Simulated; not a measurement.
With PBE in a plane-wave PAW code, PI2 in the triclinic phase (P-1; P on 2i, I on 2i, I on 2i) relaxes to a = 5.181 Å, b = 7.522 Å, c = 7.875 Å, α = 79.9°, β = 79.4°, γ = 73.3°. Against the elements it lies at -0.073 eV/atom, with no fitted shifts.

The Kohn–Sham gap is 1.94 eV (indirect). The electron mass is 0.58, 1.5, 2.3 mₑ (principal values). The hole mass is 0.78, 1.8, 6.7 mₑ (principal values).

The bulk modulus is 1.2 GPa.

The workflow started from an entry of the Crystallography Open Database (COD, 120 K). Its standing as an ambient phase is unchecked. Symmetry was held in the PBE relaxation; whether a distortion lowers the energy is not shown. The volume moved by 32 % from the start of the relaxation. A crystal of weakly bound molecules computed without a dispersion correction: the cell and the soft elastic constants depend strongly on that. The references are the lowest solids computed at this level, not always the standard phases. Spin–orbit coupling is left out wherever it is not named.

Potentials: the later of the program's two PAW sets.
